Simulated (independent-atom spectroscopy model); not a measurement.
# X-ray reflectivity of Au / MgO

Calculated: specular X-ray reflectivity by Parratt recursion with Névot-Croce roughness and Henke factors; no beam divergence or background; θ is the grazing angle of incidence, not 2θ. Photon energy 17479.3 eV; layers from the top.

```tsv
layer	density (g/cm³)	thickness (nm)	roughness of its top (nm)
Au	17.5	4.14	0.35
MgO	3.58	substrate	0.62
```

(θ (°), log₁₀ R): (0.100, -0.05), (0.150, -0.18), (0.200, -0.36), (0.250, -0.57), (0.300, -0.84), (0.350, -1.17), (0.400, -1.58), (0.450, -2.08), (0.500, -2.71), (0.550, -3.24), (0.600, -3.14), (0.650, -3.00), (0.700, -3.00), (0.750, -3.09), (0.800, -3.26), (0.850, -3.50), (0.900, -3.78), (0.950, -4.08), (1.000, -4.30), (1.050, -4.39), (1.100, -4.42), (1.150, -4.47), (1.200, -4.56), (1.250, -4.69), (1.300, -4.84), (1.350, -5.02), (1.400, -5.19), (1.450, -5.35), (1.500, -5.49), (1.550, -5.61), (1.600, -5.72), (1.650, -5.85), (1.700, -5.98), (1.750, -6.12), (1.800, -6.26), (1.850, -6.41), (1.900, -6.56), (1.950, -6.70), (2.000, -6.85), (2.050, -6.99), (2.100, -7.14), (2.150, -7.28), (2.200, -7.43), (2.250, -7.59), (2.300, -7.74), (2.350, -7.90), (2.400, -8.05), (2.450, -8.21), (2.500, -8.37), (2.550, -8.54)

The reflectivity stays below one half from 0.2° on. Away from its ends the grid shows 1 minimum deeper than 0.02 in log₁₀ R, and log₁₀ R is -8.5 at 2.55°.
